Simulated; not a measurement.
## Polymorphs of GaBiO2

These are results of DFT PBE, scalar-relativistic, plane waves, PAW, not measurements. All cells share a 420 eV cutoff and Γ-centred k meshes spaced at most about 0.3 Å⁻¹ (about 0.25 or finer for metals, 2π included). No spin polarisation.

Energies over the elements count from the elements' standard structures at the same level (O₂ as a molecule), with no fitted energy shifts.

These are static total energies at zero pressure. The comparison covers the computed candidates alone. Spin–orbit coupling, which can matter for Bi, is left out.

Invented guesses were relaxed alike, and ends that match in structure were merged. ΔE counts from the first row. Coordination counts O atoms around Bi and Ga (those within 1.25 times the shortest such distance or 1.15 times the sum of covalent radii, 1.27 where that leaves under three; a plus sign parts nearer from farther groups; the shortest distance is added where it exceeds 1.18 times the sum of covalent radii). The ends were matched against large subsets of the Crystallography Open Database and the Materials Project, so a missing match doesn't prove that a structure is unreported.

| # | reached from | type and space group | atoms | Å³/atom | coordination | ΔE (meV/atom) | gap on mesh (eV) | in databases |
| --- | --- | --- | --- | --- | --- | --- | --- | --- |
| 1 | CuHgO2 type (C2/m), changed on relaxing | delafossite, R-3m (No. 166) | 4 | 15.0 | Ga 6, Bi 2 | 0 | 0.00 | no match |
| 2 | ZnCdO2 type (P3m1) | P3m1 (No. 156) | 4 | 16.4 | Ga 4, Bi 3+1 | 147 | 0.00 | no match |
| 3 | random cell | F222 (No. 22) | 4 | 15.1 | Ga 4, Bi 4+4 from 2.8 Å | 173 | 0.00 | no match |

The lowest: Space group R-3m (No. 166), trigonal, a = 3.188 Å, c = 20.437 Å. Ga has 6 O at 2.09 Å; Bi has 2 O at 2.42 Å; O is surrounded by 3 Ga at 2.09 Å, 1 Bi at 2.42 Å and 3 O at 2.70 Å. Its energy over the elements is −1.24 eV/atom. A negative formation energy is needed for stability but isn't enough: competing phases decide. An observed structure of this formula, if there is one, may be missing.

```xyz
4
Lattice="1.5938 0.9202 6.8122 -1.5938 0.9202 6.8122 0.0000 -1.8403 6.8122" Properties=species:S:1:pos:R:3 pbc="T T T"
Ga    0.0000    0.0000    0.0000
Bi    0.0000    0.0000   10.2184
O     0.0000    0.0000    7.7998
O     0.0000    0.0000   12.6369
```

The second: Space group P3m1 (No. 156), trigonal, a = 3.291 Å, c = 7.009 Å. Ga has 1 O at 1.83 Å and 3 O at 1.99 Å; Bi is surrounded by 3 O at 2.52 Å, 1 O at 2.91 Å and 6 Bi at 3.29 Å; O on its first site is surrounded by 3 Ga at 1.99 Å and 1 Bi at 2.91 Å; around O on its second site lie 1 Ga at 1.83 Å and 3 Bi at 2.52 Å. Counting O atoms around Bi and Ga, the first has Ga 6, Bi 2 and the second has Ga 4, Bi 3+1. Cells relaxed within their symmetry can be saddle points.

```cif
data_structure
_symmetry_space_group_name_H-M 'P3m1'
_symmetry_Int_Tables_number 156
_cell_length_a 3.2908
_cell_length_b 3.2908
_cell_length_c 7.0093
_cell_angle_alpha 90.000
_cell_angle_beta 90.000
_cell_angle_gamma 120.000
_cell_volume 65.74
loop_
_atom_site_label
_atom_site_type_symbol
_atom_site_symmetry_multiplicity
_atom_site_Wyckoff_symbol
_atom_site_fract_x
_atom_site_fract_y
_atom_site_fract_z
_atom_site_occupancy
Ga1 Ga 1 a 0.00000 0.00000 0.97742 1
Bi1 Bi 1 c 0.66667 0.33333 0.47915 1
O1 O 1 c 0.66667 0.33333 0.06365 1
O2 O 1 a 0.00000 0.00000 0.71578 1
```

Some structure types and database cells were kept out of the candidates from the start, so a known form may be missing.
